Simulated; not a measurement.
Lattice vibrations of CaPb at Γ

Theory: DFT PBEsol, scalar-relativistic, plane waves, PAW. Cutoff 420 eV, 12×12×10 k-points (Γ-centred), Fermi-Dirac smearing of 0.15 eV. No spin polarisation. Phonons by linear response, acoustic sum rule imposed.

Equilibrium structure at this level:
```
CELL_PARAMETERS angstrom
3.54139 0.00000 0.00000
0.00000 3.54139 0.00000
0.00000 0.00000 4.56660
ATOMIC_POSITIONS crystal
Ca 0.00000 0.00000 0.00000
Pb 0.50000 0.50000 0.50000
```

In a metal, frequencies and elastic constants depend on the k mesh and the smearing, soft modes and shear constants most. Spin–orbit coupling is left out, which can shift energies with elements as heavy as these.

Optical modes at Γ; i marks an imaginary frequency:
| frequency (cm⁻¹) | degeneracy |
| --- | --- |
| 121 | 2 |
| 165 | 1 |

All 3 optical modes at Γ are real: no displacement of atoms at fixed cell lowers the energy to second order. Strains and modes at other wave vectors aren't tested by this run.

Whether CaPb exists in this form wasn't checked.

The PBEsol phonon run behind this took 85 s on one thread (processor not recorded). The program was a development build.
